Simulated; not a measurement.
Data:

hypothetical Ta₂N (anti-CdI2 type)

```xyz
3
Lattice="3.0506 0.0000 0.0000 -1.5253 2.6419 0.0000 0.0000 0.0000 4.7988" Properties=species:S:1:pos:R:3 pbc="T T T"
N      0.0000     0.0000     0.0000
Ta     0.0000     1.7612     1.2250
Ta     1.5253     0.8806     3.5737
```

In this cell atom 3 (Ta, nearest neighbour N at 2.145 Å; its periodic images, 3.1 Å or more away, move with it) is moved by s along Cartesian [111], unit vector (0.577, 0.577, 0.577); all other atoms and the cell stay fixed.

These are PBEsol-D3(BJ) (plane waves to 420 eV, PAW, scalar-relativistic) values and carry that method's errors. k mesh 14×14×8 (Γ-centred), Fermi-Dirac smearing 0.05 eV. The energy includes the smearing's −TS. Left out: 4 of 11 points, with atoms too close for the PAW data. With partly filled bands, energies and forces of such displacements shift with the k mesh and the smearing. Spin-orbit coupling is left out, though Ta is heavy. Ta2N is run without spin polarisation. Ta2N was placed on the CdI2 prototype; in this space group it isn't among the measured cells at hand, so it is a hypothetical phase, unless it forms under other conditions. Ta2N was relaxed with its symmetry unable to fall. ΔE is measured from the undisplaced structure.

The scan covers s from -0.384 to 0.384 Å in 7 points.

Question: Is this a single well or a double well?

Answer: A single well with its minimum at or next to zero displacement.

Question: Is the energy the same for displacements of ±0.384 Å, and if not, which side lies higher?

Answer: Not even: the positive side lies higher at ±0.384 Å. With its periodic images moving along, the atom's site symmetry in this cell is 3m..

Question: What is the energy change at s = 0.384 Å?

Answer: 1168 meV/cell.

Question: What force acts on the atom along the line at s = -0.384 Å?

Answer: 3.36 eV/Å.

Question: What is the force constant k = d²E/ds² of this move at s = 0?

Answer: 11.8 eV/Å².

(A displaced cell: forces are minus the slopes of the energy, force constants its curvatures, and phonons follow from these.)
